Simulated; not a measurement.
## Convergence of Co₃Ge₂ with the smearing width on a coarse mesh

Level of theory: DFT PBEsol, scalar-relativistic, plane waves, PAW.

```xyz
5
Lattice="3.9024 0.0000 0.0000 -1.9512 3.3796 0.0000 0.0000 0.0000 4.8403" Properties=species:S:1:pos:R:3 pbc="T T T"
Co    1.9512    1.1265    1.1727
Co    1.9512    1.1265    3.6677
Co    0.0000    0.0000    2.4202
Ge    0.0000    0.0000    0.0000
Ge    0.0000    2.2531    2.4202
```

```json
{
  "plane-wave cutoff": "420 eV",
  "Γ-centred k-mesh": "6×6×4",
  "list of starting moments (μB, in atom order)": "0.92 0.92 0.47 0 0",
  "check for lower electronic states after the SCF": "on"
}
```

The atoms stay fixed while the smearing width on a coarse mesh is varied. ΔE is the energy extrapolated to zero smearing, less that of the reference run (12×12×8 Γ-centred mesh, Gaussian smearing 0.1 eV). The cell isn't necessarily relaxed at this level. Pressure is positive in compression.

```tsv
rule, width (eV)	ΔE (meV/atom)	ΔF, free energy (meV/atom)	P (GPa)	largest change of a force component (eV/Å)	cell moment (μB)
Gaussian 0.01	0.45	2.44	-4.21	0.004	2.14
Gaussian 0.05	0.52	2.02	-4.22	0.010	2.11
Gaussian 0.1	0.56	0.44	-4.27	0.011	2.06
Gaussian 0.2	1.48	-6.42	-4.17	0.027	2.05
Gaussian 0.4	3.92	-39.2	-3.71	0.129	1.95
```

Moments started parallel; other magnetic orders weren't tried and can lie lower.

Cost: 5 runs of about 2.6 core-minutes in all, on Arm Neoverse V1 (shared hosts).